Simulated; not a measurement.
An input:

Input:
```yaml
crystal:
  lattice:
    - [0.0, 2.1341641625, 2.1341641625]
    - [2.1341641625, 0.0, 2.1341641625]
    - [2.1341641625, 2.1341641625, 0.0]
  atoms:
    - { symbol: Be, position: [0.75, 0.75, 0.75] }
    - { symbol: Be, position: [0.25, 0.25, 0.25] }
    - { symbol: C, position: [0.0, 0.0, 0.0] }
kpoints:
  mp_grid: { grid: [11, 11, 11] }
  band_path:
    path:
      - [[0.0, 0.0, 0.0], [0.5, 0.0, 0.5], [0.625, 0.25, 0.625]]  # Γ-X-U
      - [[0.375, 0.375, 0.75], [0.0, 0.0, 0.0], [0.5, 0.5, 0.5], [0.5, 0.25, 0.75], [0.5, 0.0, 0.5]]  # K-Γ-L-W-X
      - [VBM, CBM]
    npoints: 18
basis: { xc_grid: 2 }
hamiltonian:
  xc: lda
  pseudopotentials: { kind: paw }
scf:
  n_extra_bands: 8
  convergence: { dr2_threshold: 0.0000000001 }
  occupations: { method: fixed }
checkpoint: { write: static.run }
output:
  forces: true
  stress: true
  eigenvalues: true
  cutoff_correction: 700 eV
  dos:
    e_range: [-15.0, 12.0]
    de: 0.05
    nscf_kmesh: { grid: [17, 17, 17] }
    projected: { site_lists: { cell: [Be, C] } }
```

Problem. How many symmetry operations and irreducible k-points will the run report?

Solution. 48 operations, 56 of 1331 k-points.

Problem. With a cutoff of 420 eV, how many plane waves at Γ?

Solution. 339.

It took about 5 core-seconds (a rough figure) on shared server cores.

Space group Fm-3m (fluorite or antifluorite type). The cell was relaxed with LDA under the symmetry of its start; phonons on a q-mesh show no instability.

Potentials: the later of the program's two PAW sets.

The program is a plane-wave DFT code.
